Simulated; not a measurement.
Al3SiCN3:
```xyz
8
Lattice="3.1263 0.0000 0.0000 -1.5632 2.7075 0.0000 0.0000 0.0000 9.9864" Properties=species:S:1:pos:R:3 pbc="T T T"
Al     1.5632     0.9025     9.9806
N      1.5632     0.9025     1.9478
Al     0.0000     0.0000     2.4500
N      0.0000     0.0000     4.3989
Al     1.5632     0.9025     4.8978
N      1.5632     0.9025     6.8659
Si     0.0000     0.0000     7.6056
C      0.0000     0.0000     9.3338
```

Relaxed with PBEsol. Special points in fractions of this cell's reciprocal vectors: Γ (0.000, 0.000, 0.000); M (0.500, 0.000, 0.000); K (0.333, 0.333, 0.000); A (0.000, 0.000, 0.500); L (0.500, 0.000, 0.500); H (0.333, 0.333, 0.500).

List the band energies nearest the valence-band maximum at these points for DFT-PBEsol with PAW potentials.

In eV from the valence-band maximum; about four levels below and three above (degenerate sets whole), none deeper than 8.9 eV; points with the same levels are listed once.

```tsv
k	below	above
Γ	-2.79 -2.79 -2.13 0.00 0.00	0.38 2.76 4.09
M	-3.54 -3.51 -3.29 -1.11	0.79 2.64 3.14
K	-4.64 -3.88 -2.80 -2.69	1.91 4.32 4.74
A	-2.79 -2.79 0.00 0.00	0.66 2.81 3.91
L	-3.53 -3.52 -3.12 -1.13	0.74 2.22 3.16
H	-4.08 -4.01 -3.24 -3.11	2.40 3.53 5.03
```

Space group P3m1. The start of the workflow was typed in or built on a structure type; neither database checked (COD, Materials Project) lists it. Whether it is the stable phase at ambient conditions was not checked. Symmetry was held in the PBEsol relaxation; whether a distortion lowers the energy is not shown.

Potentials: the earlier of the program's two PAW sets. The files were generated under PBE; for other functionals the program regenerates the frozen cores, and for LDA and PBEsol the local potential too.
